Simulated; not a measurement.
The relaxed structure here is a generated cell of BeS: the first start was made by placing the elements on the sites of a structure type, and the end was not matched to a known phase here, so it may be hypothetical.

A relaxed structure of BeS. Space group Pm-3m (No. 221), AFLOW prototype AB_cP6_221_c_d (as in NbO). Method: PBEsol (plane waves to 420 eV, PAW, scalar-relativistic).

```cif
data_Be3S3
_chemical_formula_sum 'Be3 S3'
_space_group_name_H-M_alt 'P 1'
_space_group_IT_number 1
_cell_length_a 4.35507
_cell_length_b 4.35507
_cell_length_c 4.35507
_cell_angle_alpha 90.000
_cell_angle_beta 90.000
_cell_angle_gamma 90.000
loop_
_space_group_symop_operation_xyz
  'x, y, z'
loop_
_atom_site_label
_atom_site_type_symbol
_atom_site_fract_x
_atom_site_fract_y
_atom_site_fract_z
_atom_site_occupancy
Be1 Be 0.00000 0.50000 0.50000 1
Be2 Be 0.50000 0.50000 0.00000 1
Be3 Be 0.50000 0.00000 0.50000 1
S1 S 0.50000 0.00000 0.00000 1
S2 S 0.00000 0.00000 0.50000 1
S3 S 0.00000 0.50000 0.00000 1
```

For BeS, the volume per atom comes out as 13.77 Å³ and the density is 2.48 g/cm³. The band gap is no gap (metallic), the density of states at the Fermi level comes out as about 0.52 states/eV/atom (0.05 eV Fermi–Dirac broadening, 11×11×11 k-mesh) and the shortest distances comes out as Be–S 2.18 Å; Be–Be 3.08 Å; S–S 3.08 Å. The k-mesh is 11×11×11.

Band energies at high-symmetry points (eV from the Fermi level; labels of this space group; no spin-orbit coupling), from −5 eV up to 3.0 eV:

| point | energies |
|---|---|
| Γ | -3.72 -3.72 -3.72 -1.05 -0.06 -0.06 -0.06 2.24 2.24 |
| X | -4.26 -2.17 -0.70 -0.70 1.85 2.47 |
| M | -4.72 -4.72 -4.39 -4.39 -3.84 -2.42 -0.60 0.27 0.29 1.20 |
| R | -3.09 -0.40 -0.40 -0.40 0.86 0.86 |

No spin polarisation in the result.

The run could not lose the symmetry of its start, so the end can be a saddle point.

All atoms sit on sites fixed by symmetry, so only the cell could relax.
